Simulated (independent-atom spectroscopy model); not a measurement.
# X-ray fluorescence of Al₂Mo₃C

Material: Al₂Mo₃C, density 7.3 g/cm³ (from a DFT-relaxed cell). Simulated primary fluorescence of a thick homogeneous sample (Sherman equation, xraylib cascade cross sections); no secondary enhancement or detector response. Only a fixed set of main lines is modelled (Kα, Kβ; from Sc Lℓ, Lη, Lα, Lβ1-4,6,15, Lγ1-3; from Gd Mα and Mβ, which are rough), and Siegbahn partners within 80 eV are merged at their weighted mean. Lines under 1 keV or 0.3 % are left out.

Conditions: 15 keV photons, incidence 60°, take-off 40° from the surface.

```
energy (keV)  assignment  relative intensity  depth (μm)
       1.487    Al Kα1,2                 4.8        0.52
       2.016       Mo Lℓ                 2.8        0.78
       2.120       Mo Lη                0.89        0.88
       2.293    Mo Lα1,2               100.0         1.1
       2.395      Mo Lβ1                37.9         1.2
       2.458      Mo Lβ6                0.77         1.3
       2.467    Mo Lβ3,4                22.0         1.3
       2.518   Mo Lβ2,15                 4.3         1.3
       2.623      Mo Lγ1                0.60        0.54
       2.831    Mo Lγ2,3                 1.3        0.49
```

The depth is the 1/e sampling depth of each line in this geometry.

Q: How do the shares of the listed intensity compare with the atomic fractions?

A: Mo: 97.2 % of the intensity, 50.0 % of the atoms; Al: 2.8 % of the intensity, 33.3 % of the atoms. Excitation, fluorescence yield and absorption in the matrix differ from line to line. No peak is listed for C (not excited, outside the range or under the cut).
